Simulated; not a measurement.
Consider the following.

KTaO₃:
```
KTaO3
1.0
    4.02439     0.00000     0.00000
    0.00000     4.02439     0.00000
    0.00000     0.00000     4.02439
K Ta O
1 1 3
Cartesian
  2.01219   2.01219   2.01219
  0.00000   0.00000   0.00000
  0.00000   2.01219   0.00000
  2.01219   0.00000   0.00000
  0.00000   0.00000   2.01219
```

This is the PBE-relaxed structure.

Q: All from plane-wave PAW PBE, unless another level is named. Give the smallest direct gap on the standard path.

A: 2.78 eV.

Q: Next, the formation energy from the elements (no fitted shifts)?

A: -2.64 eV/atom.

Q: Give the band gap.

A: 2.16 eV (indirect).

Q: Predict the conduction-band minimum.

A: at Γ.

Q: Give the valence-band maximum.

A: at R.

Space group Pm-3m (cubic perovskite). The PBE relaxation kept the symmetry of its start. No spin polarisation was allowed. The references are the lowest solids computed at this level, not always the standard phases (solids in place of the gases). Scalar-relativistic: spin–orbit coupling is off unless named, which matters more the heavier the elements.

Potentials: the later of the program's two PAW sets.
